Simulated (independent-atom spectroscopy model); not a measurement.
**X-ray reflectivity of MoSe₂ / CdTe / GaAs / Be / SiO₂**

Model calculation of the specular X-ray reflectivity by Parratt recursion with Névot-Croce roughness and Henke factors; no beam divergence or background; θ is the grazing angle of incidence, not 2θ. Photon energy 17479.3 eV; layers from the top.

| layer | density (g/cm³) | thickness (nm) | roughness of its top (nm) |
| --- | --- | --- | --- |
| MoSe₂ | 6.42 | 2.99 | 0.67 |
| CdTe | 5.49 | 20.3 | 0.79 |
| GaAs | 4.81 | 4.54 | 0.63 |
| Be | 1.64 | 4.73 | 0.94 |
| SiO₂ | 2.2 | substrate | 0.94 |

```tsv
θ (°)	log₁₀ R
0.06	-0.02
0.07	-0.02
0.08	-0.03
0.09	-0.03
0.1	-0.04
0.11	-0.04
0.12	-0.06
0.13	-0.08
0.14	-0.14
0.15	-0.39
0.16	-1.41
0.17	-0.85
0.18	-0.81
0.19	-1.12
0.2	-1.84
0.21	-1.80
0.22	-1.42
0.23	-1.38
0.24	-1.57
0.25	-1.99
0.26	-2.40
0.27	-2.12
0.28	-1.91
0.29	-1.91
0.3	-2.07
0.31	-2.40
0.32	-2.71
0.33	-2.61
0.34	-2.43
0.35	-2.37
0.36	-2.46
0.37	-2.66
0.38	-2.93
0.39	-3.09
0.4	-3.01
0.41	-2.90
0.42	-2.86
0.43	-2.93
0.44	-3.08
0.45	-3.32
0.46	-3.55
0.47	-3.56
0.48	-3.43
0.49	-3.33
0.5	-3.34
0.51	-3.46
0.52	-3.70
0.53	-4.03
0.54	-4.14
0.55	-3.94
```

The reflectivity stays below one half from 0.15° on. Away from its ends the grid shows 7 minima deeper than 0.02 in log₁₀ R, and log₁₀ R is -3.9 at 0.55°.
